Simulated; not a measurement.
Input:

Input:
```yaml
crystal:
  lattice:
    - [9.1527972067, 0.0, 0.0]
    - [0.0, 8.5008616755, 0.0]
    - [0.0, 0.0, 5.6377838945]
  atoms:
    - { symbol: Hf, position: [0.1112751657, 0.75, 0.0] }
    - { symbol: Hf, position: [0.8887248343, 0.25, 0.0] }
    - { symbol: Hf, position: [0.8887248343, 0.25, 0.5] }
    - { symbol: Hf, position: [0.1112751657, 0.75, 0.5] }
    - { symbol: Hf, position: [0.6170193381, 0.4739451288, 0.75] }
    - { symbol: Hf, position: [0.3829806619, 0.5260548712, 0.25] }
    - { symbol: Hf, position: [0.6170193381, 0.0260548712, 0.25] }
    - { symbol: Hf, position: [0.3829806619, 0.9739451288, 0.75] }
    - { symbol: Hf, position: [0.1942208172, 0.3651823586, 0.75] }
    - { symbol: Hf, position: [0.8057791828, 0.6348176414, 0.25] }
    - { symbol: Hf, position: [0.1942208172, 0.1348176414, 0.25] }
    - { symbol: Hf, position: [0.8057791828, 0.8651823586, 0.75] }
    - { symbol: Ga, position: [0.5642867012, 0.75, 0.0] }
    - { symbol: Ga, position: [0.4357132988, 0.25, 0.0] }
    - { symbol: Ga, position: [0.4357132988, 0.25, 0.5] }
    - { symbol: Ga, position: [0.5642867012, 0.75, 0.5] }
    - { symbol: Ga, position: [0.0866755963, 0.049267998, 0.75] }
    - { symbol: Ga, position: [0.9133244037, 0.950732002, 0.25] }
    - { symbol: Ga, position: [0.0866755963, 0.450732002, 0.25] }
    - { symbol: Ga, position: [0.9133244037, 0.549267998, 0.75] }
    - { symbol: Ga, position: [0.6505538024, 0.1342435026, 0.75] }
    - { symbol: Ga, position: [0.3494461976, 0.8657564974, 0.25] }
    - { symbol: Ga, position: [0.6505538024, 0.3657564974, 0.25] }
    - { symbol: Ga, position: [0.3494461976, 0.6342435026, 0.75] }
kpoints:
  mp_grid: { grid: [5, 5, 7] }
hamiltonian:
  xc: r2scan
  pseudopotentials: { kind: paw }
scf:
  occupations: { method: gaussian, width: 0.1 }
relax:
  f_tol: 0.01
  max_steps: 60
  cell: { stress_tol: 0.015 }
output: { eigenvalues: true }
```

Output (shortened):

```
Pseudopotential: Hf, paw, valence charge 26
Pseudopotential: Ga, paw, valence charge 13
Functional definition: r2SCAN
Crystal: 24 atoms, lattice volume = 438.657 Å³
Basis set: ecut = 500 eV, 11151 PW (Γ), exchange–correlation on 288×256×180 points (64 copies of the dense FFT grid, shifted against one another)
Bands: 281, of which v1, the nominal top of the filled ones, is band 234 counted from 1 (233 counted from 0)
Symmetry: 8 space group operations
Space group: Pbcm (ITA 57), of the structure as read, at distance tolerance 7.6e-5 Å
k-points: 36 of 175
SCF 1 converged in 11 iterations: F = -234293.794863 eV  dr2 = 4.49e-8
relax step   1: F+E_penalty+E_count = -234293.79486278 eV  Δ(F+E_penalty+E_count) = +0.000e0 eV  max|allowed force component| = 2.574e-2 eV/Å  Δτ_max = 0.0000 Å  P = -0.016 GPa  Ω = 438.657 Å³  (11 SCF iters, dr2 threshold 1.00e-7 eV, accepted)
Crystal: 24 atoms, lattice volume = 438.711 Å³
Basis set: ecut = 500 eV, 11183 PW (Γ), exchange–correlation on 288×256×180 points (64 copies of the dense FFT grid, shifted against one another)
SCF 2 converged in 9 iterations: F = -234293.793817 eV  dr2 = 3.67e-9
relax step   2: F+E_penalty+E_count = -234293.79381671 eV  Δ(F+E_penalty+E_count) = +1.046e-3 eV  max|allowed force component| = 4.076e-2 eV/Å  Δτ_max = 0.0103 Å  P = +0.005 GPa  Ω = 438.711 Å³  energy of the carried Pulay correction = -1.438e-5 eV  (9 SCF …
Crystal: 24 atoms, lattice volume = 438.682 Å³
Basis set: ecut = 500 eV, 11167 PW (Γ), exchange–correlation on 288×256×180 points (64 copies of the dense FFT grid, shifted against one another)
SCF 3 converged in 13 iterations: F = -234293.795489 eV  dr2 = 4.34e-12
relax step   3: F+E_penalty+E_count = -234293.79548939 eV  Δ(F+E_penalty+E_count) = -6.266e-4 eV  max|allowed force component| = 2.154e-3 eV/Å  Δτ_max = 0.0038 Å  P = -0.007 GPa  Ω = 438.682 Å³  energy of the carried Pulay correction = -6.664e-6 eV  (13 SCF iters, accepted)
Crystal: 24 atoms, lattice volume = 438.637 Å³
SCF 4 converged in 8 iterations: F = -234293.795507 eV  dr2 = 3.62e-10
relax step   4: F+E_penalty+E_count = -234293.79550706 eV  Δ(F+E_penalty+E_count) = -1.767e-5 eV  max|allowed force component| = 1.275e-3 eV/Å  Δτ_max = 0.0005 Å  P = +0.006 GPa  Ω = 438.637 Å³  energy of the carried Pulay correction = +5.333e-6 eV  (8 SCF …
Crystal: 24 atoms, lattice volume = 438.637 Å³
SCF 5 converged in 5 iterations: F = -234293.795509 eV  dr2 = 1.99e-11
relax step   5: F+E_penalty+E_count = -234293.79550927 eV  Δ(F+E_penalty+E_count) = -2.211e-6 eV  max|allowed force component| = 1.280e-3 eV/Å  Δτ_max = 0.0000 Å  P = +0.006 GPa  Ω = 438.637 Å³  stress off target by 7.83e-3 GPa  SCF on the basis re-selected …
SCF converged after 5 iterations
Stability not checked: this state was not tested for a lower state beside it, because too few of the mixer's solves of this state at the end of the SCF gave a …
Free energy (F): -234293.795509 eV
Harris-Foulkes:  -234293.795509 eV  (|F-HF|=0.00e0)
Internal energy: -234293.748279 eV  (E = F + TS)
E sigma→0 (E₀):  -234293.771894 eV
Entropy (-TS):   -0.047230 eV (-1.968 meV/atom)
Fermi energy:    17.111416 eV
--- Per-component energies (eV) ---
  E_band       = 93.935165
  E_kinetic    = 6477.241133
  E_local      = -81615.585606  (includes V_loc(G=0)·N_el)
  E_nonlocal   = -9905.474844
  E_hartree    = 38561.292380
  E_xc         = -4163.480208
  E_vxc        = -4258.349389  (∫ρ·V_xc dr)
  E_paw        = -107415.304099  (= ΣΔE_a)
  E_vpaw       = 12059.368808  (= ΣTr[D̂ρ^β])
  E_aug_tail   = -0.000497  (compensation charges beyond the density's cutoff)
  E_vtau       = 214.150881  (kinetic-family band-sum trace: ∫τ·v_τ [+ j·A + Jᵃ·Aᵃ] dr)
  E_ewald      = -76228.457962
  E_core_change = -3.978576  (= ΣΔE_core)
  E_smearing   = -0.047230  (= −TS)
  E_closure    = 0.000000  (closes the sum)
  Σ components = -234293.795509   (vs F -234293.795509, Δ=0.00e0)
--- Forces (eV/Å), atoms counted from 1 ---
  atom   1  Hf     0.00127984     0.00000000     0.00000000
  atom   2  Hf    -0.00127984     0.00000000     0.00000000
  atom   3  Hf    -0.00127984     0.00000000     0.00000000
  atom   4  Hf     0.00127984     0.00000000     0.00000000
  atom   5  Hf     0.00016053    -0.00021513     0.00000000
  atom   6  Hf    -0.00016053     0.00021513     0.00000000
  atom   7  Hf     0.00016053     0.00021513     0.00000000
  atom   8  Hf    -0.00016053    -0.00021513     0.00000000
  atom   9  Hf     0.00055123    -0.00012930     0.00000000
  atom  10  Hf    -0.00055123     0.00012930     0.00000000
  atom  11  Hf     0.00055123     0.00012930     0.00000000
  atom  12  Hf    -0.00055123    -0.00012930     0.00000000
  atom  13  Ga    -0.00052982     0.00000000     0.00000000
  atom  14  Ga     0.00052982     0.00000000     0.00000000
  atom  15  Ga     0.00052982     0.00000000     0.00000000
  atom  16  Ga    -0.00052982     0.00000000     0.00000000
  atom  17  Ga     0.00069915    -0.00029190     0.00000000
  atom  18  Ga    -0.00069915     0.00029190     0.00000000
  atom  19  Ga     0.00069915     0.00029190     0.00000000
  atom  20  Ga    -0.00069915    -0.00029190     0.00000000
  atom  21  Ga    -0.00027913     0.00039228     0.00000000
  atom  22  Ga     0.00027913    -0.00039228     0.00000000
  atom  23  Ga    -0.00027913    -0.00039228     0.00000000
  atom  24  Ga     0.00027913     0.00039228     0.00000000
  max |Σ_I F_I| component: 4.39e-18 eV/Å
--- Stress (GPa, compression-positive) ---
        0.007834       0.000000       0.000000
        0.000000       0.003605       0.000000
        0.000000       0.000000       0.007359
  P = ⅓ Tr σ = 0.0063 GPa (0.063 kbar)
--- Band table (eV; the first three rows and the last of 36) ---
  k-point 0: bands = ["-46.6953", "-46.6948", "-46.6878", "-46.6873", "-46.6828", "-46.6827", "-46.6788", "-46.6787", "-46.2887", "-46.2887", "-46.1958", "-46.1958", "-14.9263", "-14.9248", "-14.8213", "-14.7844", "-14.7727", "-14.7636", "-14.7606", …
  k-point 1: bands = ["-46.6948", "-46.6944", "-46.6880", "-46.6876", "-46.6827", "-46.6827", "-46.6791", "-46.6789", "-46.2842", "-46.2841", "-46.2004", "-46.2004", "-14.8783", "-14.8753", "-14.8183", "-14.7832", "-14.7766", "-14.7741", "-14.7610", …
  k-point 2: bands = ["-46.6936", "-46.6932", "-46.6887", "-46.6886", "-46.6824", "-46.6823", "-46.6798", "-46.6797", "-46.2714", "-46.2713", "-46.2134", "-46.2134", "-14.8110", "-14.7950", "-14.7869", "-14.7818", "-14.7806", "-14.7791", "-14.7660", …
  k-point 35: bands = ["-46.6917", "-46.6917", "-46.6900", "-46.6900", "-46.6817", "-46.6816", "-46.6807", "-46.6807", "-46.2528", "-46.2528", "-46.2321", "-46.2321", "-14.7955", "-14.7923", "-14.7907", "-14.7885", "-14.7685", "-14.7641", "-14.7603", …
--- Relaxed structure (4 steps of the walk, 3 accepted, 1 SCFs on fresh bases) ---
  F+E_penalty+E_count = -234293.79550927 eV   max|allowed force component| = 1.280e-3 eV/Å   (the final SCF, on the basis selected at the relaxed cell)
  cell:  # Å, volume = 438.6373 Å³
    - [9.147023962541784, 0.0, 0.0]
    - [0.0, 8.499586164891282, 0.0]
    - [0.0, 0.0, 5.6419330024703624]
  atoms:
    - { symbol: Hf, position: [0.1110309681544739, 0.75, 0.0] }
    - { symbol: Hf, position: [0.8889690318455261, 0.24999999999999997, 0.0] }
    - { symbol: Hf, position: [0.8889690318455261, 0.24999999999999997, 0.5] }
    - { symbol: Hf, position: [0.1110309681544739, 0.75, 0.5] }
    - { symbol: Hf, position: [0.6166290706322087, 0.474098178552761, 0.7499999999999999] }
    - { symbol: Hf, position: [0.38337092936779127, 0.525901821447239, 0.25] }
    - { symbol: Hf, position: [0.6166290706322087, 0.025901821447239032, 0.25] }
    - { symbol: Hf, position: [0.38337092936779127, 0.9740981785527607, 0.7499999999999999] }
    - { symbol: Hf, position: [0.19412202780776008, 0.36537792004332487, 0.7499999999999999] }
    - { symbol: Hf, position: [0.80587797219224, 0.6346220799566752, 0.25] }
    - { symbol: Hf, position: [0.19412202780776008, 0.13462207995667513, 0.25] }
    - { symbol: Hf, position: [0.80587797219224, 0.8653779200433248, 0.7499999999999999] }
    - { symbol: Ga, position: [0.5641677494824168, 0.75, 0.0] }
    - { symbol: Ga, position: [0.43583225051758334, 0.24999999999999997, 0.0] }
    - { symbol: Ga, position: [0.43583225051758334, 0.24999999999999997, 0.5] }
    - { symbol: Ga, position: [0.5641677494824168, 0.75, 0.5] }
    - { symbol: Ga, position: [0.08681191509821341, 0.04925483265758449, 0.7499999999999999] }
    - { symbol: Ga, position: [0.9131880849017864, 0.9507451673424153, 0.25] }
    - { symbol: Ga, position: [0.08681191509821341, 0.4507451673424155, 0.25] }
    - { symbol: Ga, position: [0.9131880849017864, 0.5492548326575846, 0.7499999999999999] }
    - { symbol: Ga, position: [0.6505134332676854, 0.13460541112174448, 0.7499999999999999] }
    - { symbol: Ga, position: [0.3494865667323147, 0.8653945888782556, 0.25] }
    - { symbol: Ga, position: [0.6505134332676854, 0.3653945888782555, 0.25] }
    - { symbol: Ga, position: [0.3494865667323147, 0.6346054111217443, 0.7499999999999999] }
```

Cost: around 30 core-minutes (rough) on shared cores.

The workflow started from a Materials Project entry (that database holds measured and hypothetical structures alike); the Crystallography Open Database files this formula in space group No. 57, but the cells were not matched. Whether it is the stable phase at ambient conditions was not checked. The r²SCAN relaxation kept the symmetry of its start; its stability against distortions is not shown here. The run is not spin-polarised. Spin–orbit coupling is left out wherever it is not named.

Potentials: the later of the program's two PAW sets.

The program is a plane-wave DFT code.
